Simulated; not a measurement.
AlFe3 (Fm-3m), DFT, PBE, all-electron LAPW, scalar-relativistic.

Command: `dft run input.yaml --threads 2 --pin off --max-ram 6144MiB --backend cpu --events-out ev --progress --plain --runs-dir out`

```yaml
crystal:
  lattice:
    - [0.0, 2.8871421494, 2.8871421494]
    - [2.8871421494, 0.0, 2.8871421494]
    - [2.8871421494, 2.8871421494, 0.0]
  atoms:
    - { symbol: Al, position: [0.0, 0.0, 0.0] }
    - { symbol: Fe, position: [0.5, 0.5, 0.5], spin: 4.188 }
    - { symbol: Fe, position: [0.25, 0.25, 0.25], spin: 3.456 }
    - { symbol: Fe, position: [0.75, 0.75, 0.75], spin: 3.456 }
magnetization:
  spin_polarized: true
  initial_magnetization: 11.1
  spin_locking: { lock_magnetization: hard }
kpoints:
  mp_grid: { grid: [9, 9, 9] }
scf:
  occupations: { method: fermi_dirac, width: 0.05 }
  max_iter: 60
  n_extra_bands: 1
  lower_state_search: "off"
hamiltonian:
  xc: pbe
  pseudopotentials: { kind: all_electron, lapw: { basis_error: 0.001 } }
output:
  forces: true
  stress: true
  eigenvalues: false
```

Task: How does this run end?

Result: The run converged. 
```
Warning: the band count 37 (scf.n_extra_bands) hosts the net moment |M| = 11.1000 μB (N_el = 59) but caps the reachable moment at 2·n_bands − N_el = 15.0000 μB, below the 43 bands that the automatic rule leaves for it — a moment growing past the seed, or the majority channel's smearing tail, pins there with fewer empty majority states than that count leaves; raise or omit scf.n_extra_bands unless the cap is intended
settings of this run that can trade accuracy for cost: output.eigenvalues: false. Do not mix this run's numbers with those of runs without the same settings; the input reference describes each key
LAPW: plane waves up to 8.909 Å⁻¹, error target 1.0e-3 eV per atom; small_component_spin mean_spin; Al in spheres of 1.250 Å, 11 of its electrons in bands, Dirac shells []; Fe in spheres of 1.250 Å, 16 of its electrons in bands, Dirac shells [] (how accurate: hamiltonian.pseudopotentials.lapw.basis_error, Limitations)
scf.n_extra_bands = 1 over 36 filled bands (N_el = 59.0): the run solves 37 bands
Engine: dft
Pseudopotentials: kind: all_electron
Pseudopotential: Al, LAPW, valence charge 11, lapw/all_electron/scalar/gaussian/Al, Koelling and Harmon's equation, gaussian nucleus
Pseudopotential: Fe, LAPW, valence charge 16, lapw/all_electron/scalar/gaussian/Fe, Koelling and Harmon's equation, gaussian nucleus
Functional definition: PBE
  parameter kappa = 0.804
  parameter beta = 0.06672455060314922
  exchange = pbe_x(kappa = kappa, mu = beta*pi^2/3)
  correlation = pbe_c(beta = beta)
Crystal: 4 atoms, lattice volume = 48.132 Å³
Basis set: ecut = 302.39272561347565 eV, 561 PW (Γ), exchange–correlation at level 2
Bands: 37, of which v1, the nominal top of the filled ones, is band 30 counted from 1 (29 counted from 0)
Symmetry: 48 space group operations
Space group: Fm-3m (ITA 225), of the structure as read, at distance tolerance 3.6e-5 Å
Magnetic group: BNS 225.116 (UNI 1618), of the structure as read, at distance tolerance 3.6e-5 Å
k-points: 35 of 729
Non-local potential: Al, projectors of the file, none
Non-local potential: Fe, projectors of the file, none
Initial density: superposition of atomic densities (chi_scale 0.1, normalization cell)
Starting moments: Σ|m| = 11.1 μB on 3 of 4 sites
Initial wavefunctions: plane waves of lowest kinetic energy (no species holds an atomic orbital)
Functional: x = pbe(κ = 0.804, μ = 0.2195149727645171), c = pbe(β = 0.06672455060314922)
iter 1 solved again at ethr=1.79e-4 eV; its pass at ethr=1.00e-1 eV (dr2=1.06e-1 eV) is discarded
SCF iter   1: F=—  HF=-110506.050935 eV  |F-HF|=—  |Δ(HF+E_count)|=         —  Δρ=1.53e-2 (↑1.53e-2 ↓1.40e-2)  dr2=1.07e-1  dr2_m=5.25e-2  M=11.100 μB ∫|m|=11.100 μB  β_m=0.30  ethr=1.79e-4  ⟨swp⟩=2.9  Hψ=17950  notcnv=0
preconditioner: auto → Kerker (q_TF=auto, 2.822 Å⁻¹)  [metal: Δε(μ)=0.012 eV  Ē_g=5.088 eV  σ=0.050 eV  W_gap=0.06  n_scr=14 (ndim 8)  ℏωp=27.8 eV  f_vac=0.000  D(μ)=5.34/eV (n_scr^D=64)]
spin=Collinear: Kerker preconditioning applied to the charge; magnetization (m = ρ↑ − ρ↓) channel mixes plain (no charge-response kernel on spin).
[...]
the basis was enlarged: its passes take 1.5 MiB over the memory plan, 2 of 2 planned eigensolver slots
[...]
SCF iter   9: F=—  HF=-110506.002093 eV  |F-HF|=—  |Δ(HF+E_count)|=   3.62e-7  Δρ=6.24e-5 (↑2.29e-5 ↓6.24e-5)  dr2=6.75e-6  dr2_m=2.02e-7  M=11.100 μB ∫|m|=11.100 μB  β_m=0.92  ethr=3.37e-8  ⟨swp⟩=2.0  Hψ=7434  notcnv=0
SCF iter  10: F=—  HF=-110506.002093 eV  |F-HF|=—  |Δ(HF+E_count)|=   2.59e-7  Δρ=4.40e-5 (↑5.99e-6 ↓4.40e-5)  dr2=1.80e-6  dr2_m=1.79e-7  M=11.100 μB ∫|m|=11.100 μB  β_m=0.89  ethr=1.14e-8  ⟨swp⟩=2.0  Hψ=7434  notcnv=0
SCF iter  11: F=—  HF=-110506.002092 eV  |F-HF|=—  |Δ(HF+E_count)|=   4.72e-7  Δρ=2.56e-5 (↑3.18e-6 ↓2.56e-5)  dr2=6.18e-7  dr2_m=6.07e-8  M=11.100 μB ∫|m|=11.100 μB  β_m=0.81  ethr=3.05e-9  ⟨swp⟩=2.0  Hψ=7434  notcnv=0
SCF iter  12: F=—  HF=-110506.002092 eV  |F-HF|=—  |Δ(HF+E_count)|=   1.89e-7  Δρ=5.80e-6 (↑1.72e-6 ↓5.80e-6)  dr2=3.88e-8  dr2_m=2.14e-9  M=11.100 μB ∫|m|=11.100 μB  β_m=0.63  ethr=1.05e-9  ⟨swp⟩=2.0  Hψ=7434  notcnv=0
SCF iter  13: F=-110506.002092 eV  HF=-110506.002092 eV  |F-HF|=2.37e-8  |Δ(HF+E_count)|=   3.46e-8  Δρ=2.13e-6 (↑7.60e-7 ↓2.13e-6)  dr2=7.73e-9  dr2_m=2.54e-10  M=11.100 μB ∫|m|=11.100 μB  ethr=6.58e-11  ⟨swp⟩=2.0  Hψ=7434  notcnv=0
SCF 1 converged in 13 iterations: F = -110506.002092 eV  dr2 = 7.73e-9
SCF converged after 13 iterations
Stability checked in part: among states of this total moment the steps that led to this state did not find it unstable. No probe was made; neither looks for a lower state of another moment (fixed_total_moment; see scf.lower_state_search)
Magnetization: 11.1000 μB (35.0500 up, 23.9500 down)
Absolute magnetization: 11.1000 μB (∫|ρ↑−ρ↓|)
Spin contamination: 0.0513 ħ² per cell (⟨S²⟩ above its minimum at these occupations)
Per-site moments (μB) at R_I (Å): [(0.24618397870217112, 1.2501692042296275), (3.422455614141475, 1.2501692042296275), (3.47954911255869, 1.2501692042296275), (3.47954911255869, 1.2501692042296275)]
Free energy (F): -110506.002092 eV
Harris-Foulkes:  -110506.002092 eV  (|F-HF|=2.37e-8)
Internal energy: -110505.960549 eV  (E = F + TS)
E sigma→0 (E₀):  -110505.981320 eV
Entropy (-TS):   -0.041543 eV (-10.386 meV/atom)
Fermi energy:    18.208464 (↑ 20.630692, ↓ 15.786236) eV
--- Per-component energies (eV) ---
  E_band       = -1159.671126
  E_kinetic    = 111982.714671
  E_xc         = -5081.310604
  E_electrostatic = -217407.364615  (all electrons and nuclei)
  E_smearing   = -0.041543  (= −TS)
  E_closure    = 0.000000  (closes the sum)
  E_atoms      = -110478.796768  (free atoms, spherical and without spin; not in F)
  Σ components = -110506.002092   (vs F -110506.002092, Δ=0.00e0)
  Basis errors (estimates in eV, not in F): energy 2.3e-4 per atom: plane waves 1.8e-4 (9.3e-5 summed), levels above the bands 7.7e-12, relativity 3.9e-9, radial functions 5.1e-5, core shells 4.8e-9; eigenvalues (radial functions only) 8.5e-7; not estimated: angular momenta, meshes, grids; target (lapw.basis_error) 1.0e-3; muffin-tin radii Al 1.250 Å, Fe 1.250 Å
--- Forces (eV/Å), atoms counted from 1 ---
  atom   1  Al    -0.00000000    -0.00000000     0.00000000
  atom   2  Fe     0.00000000    -0.00000000    -0.00000000
  atom   3  Fe    -0.00000000     0.00000000     0.00000000
  atom   4  Fe     0.00000000     0.00000000     0.00000000
  max |Σ_I F_I| component: 1.85e-17 eV/Å
--- Stress (GPa, compression-positive) ---
       35.325999       0.000000       0.000000
        0.000000      35.325999       0.000000
        0.000000       0.000000      35.325999
  P = ⅓ Tr σ = 35.3260 GPa (353.260 kbar)
settings of this run that can trade accuracy for cost: output.eigenvalues: false. Do not mix this run's numbers with those of runs without the same settings; the input reference describes each key
```

The run behind this (4 atoms in its input) took 26 s on 2 threads of Arm Neoverse V2, with a peak memory of 0.62 GiB. The machine was shared with other jobs. The program was a development build.
